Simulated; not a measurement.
## ZrO$_{2}$, first-principles data

ZrO2:
```yaml
crystal:
  lattice:
    - [5.07130, 0.00000, 0.00000]
    - [0.00000, 10.04427, 0.00000]
    - [0.00000, 0.00000, 5.24856]
  atoms:
    - { symbol: Zr, position: [0.75255, 0.38467, 0.96506] }
    - { symbol: Zr, position: [0.24745, 0.61533, 0.03494] }
    - { symbol: Zr, position: [0.74745, 0.61533, 0.46506] }
    - { symbol: Zr, position: [0.25255, 0.38467, 0.53494] }
    - { symbol: Zr, position: [0.25255, 0.11533, 0.03494] }
    - { symbol: Zr, position: [0.74745, 0.88467, 0.96506] }
    - { symbol: Zr, position: [0.24745, 0.88467, 0.53494] }
    - { symbol: Zr, position: [0.75255, 0.11533, 0.46506] }
    - { symbol: O, position: [0.62793, 0.29013, 0.62496] }
    - { symbol: O, position: [0.37207, 0.70987, 0.37504] }
    - { symbol: O, position: [0.87207, 0.70987, 0.12496] }
    - { symbol: O, position: [0.12793, 0.29013, 0.87504] }
    - { symbol: O, position: [0.12793, 0.20987, 0.37504] }
    - { symbol: O, position: [0.87207, 0.79013, 0.62496] }
    - { symbol: O, position: [0.37207, 0.79013, 0.87504] }
    - { symbol: O, position: [0.62793, 0.20987, 0.12496] }
    - { symbol: O, position: [0.99770, 0.47743, 0.26122] }
    - { symbol: O, position: [0.00230, 0.52257, 0.73878] }
    - { symbol: O, position: [0.50230, 0.52257, 0.76122] }
    - { symbol: O, position: [0.49770, 0.47743, 0.23878] }
    - { symbol: O, position: [0.49770, 0.02257, 0.73878] }
    - { symbol: O, position: [0.50230, 0.97743, 0.26122] }
    - { symbol: O, position: [0.00230, 0.97743, 0.23878] }
    - { symbol: O, position: [0.99770, 0.02257, 0.76122] }
```

Space group Pbca (No. 61); conventional cell a = 5.071 Å, b = 10.044 Å, c = 5.249 Å, α = β = γ = 90.00°.

Method: plane-wave PAW PBEsol. The cell and atoms are relaxed at this level. Other levels are named where they apply.

Cell and energy:

```yaml
volume_per_atom: 11.14 Å³
density: 6.12 g/cm³
Formation energy from the elements (no fitted shifts): -3.46 eV/atom
```

Electronic structure:

```yaml
band_gap: 3.74 eV (indirect)
valence_band_maximum: on the Γ–Z line, 18 % of the way from Γ (k = 0.000, 0.000, -0.089 in fractions of the reciprocal vectors)
conduction_band_minimum: off the standard path, at k = (0.380, 0.000, -0.151) in fractions of the reciprocal vectors
smallest_direct_gap_on_the_standard_path: 3.88 eV
electron_effective_mass: 0.88, 1.1, 7.0 mₑ (principal values)
hole_effective_mass: 1.1, 3.0, 3.2 mₑ (principal values)
HSE06 gap on the PBEsol cell: 5.43 eV
```

Mechanics:

```yaml
Bulk modulus (Birch–Murnaghan fit): 2110 kbar
Pressure derivative B′: 2.8
Elastic constants (relaxed ions, GPa): C11 = 357, C22 = 351, C33 = 422, C12 = 129, C13 = 134, C23 = 169, C44 = 125, C55 = 96.7, C66 = 89.0
mechanical_stability: stable (all eigenvalues of C positive)
hill_bulk_and_shear_moduli: 220 and 108 GPa
Young's modulus: 277 GPa
Poisson's ratio: 0.29
debye_temperature_from_the_elastic_constants: 623 K
```

Phonons:

```yaml
Highest zone-centre frequency (without LO–TO term): 772 cm⁻¹
zone_centre_stability: no imaginary mode at Γ
```

The workflow started from a Materials Project entry (that database holds measured and hypothetical structures alike); the Crystallography Open Database copy checked does not list it. It is not the phase usual at ambient conditions (space group No. 14). Symmetry was held in the PBEsol relaxation. The run is not spin-polarised. The references are the lowest solids computed at this level, not always the standard phases (solids in place of the gases). Spin–orbit coupling is left out wherever it is not named.

Potentials: the earlier of the program's two PAW sets. The files were generated under PBE; for other functionals the program regenerates the frozen cores, and for LDA and PBEsol the local potential too.
